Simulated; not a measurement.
MoS2 (R3m), relaxed and computed with several functionals (plane waves, PAW).

| functional | a (Å) | c (Å) | V (Å³/atom) | gap (eV) | ΔH_f (eV/atom) |
|---|---|---|---|---|---|
| r²SCAN | 3.185 | 19.494 | 19.03 | 1.15 | -0.98 |
| PBE+D3(BJ) | 3.153 | 17.994 | 17.21 | 0.76 | -0.93 |
| PBE | 3.185 | 22.317 | 21.79 | 1.45 | -0.89 |

Weakly bound layers, chains or molecules computed without a dispersion correction, so cells and soft constants are ill determined: MoS2, R3m (Mo on 3a, S on 3a, S on 3a) with r²SCAN; MoS2, R3m (Mo on 3a, S on 3a, S on 3a) with PBE. All cells were relaxed under the symmetry of their starts (and spin orders); stability against distortions was not tested throughout. Rows with no word on spin ran without spin polarisation. Scalar-relativistic: spin–orbit coupling is off unless named, which matters more the heavier the elements.

Potentials: the later of the program's two PAW sets.

The program is a plane-wave DFT code.

Formation energies count from the lowest solids of the elements computed at the same level, not from gases.
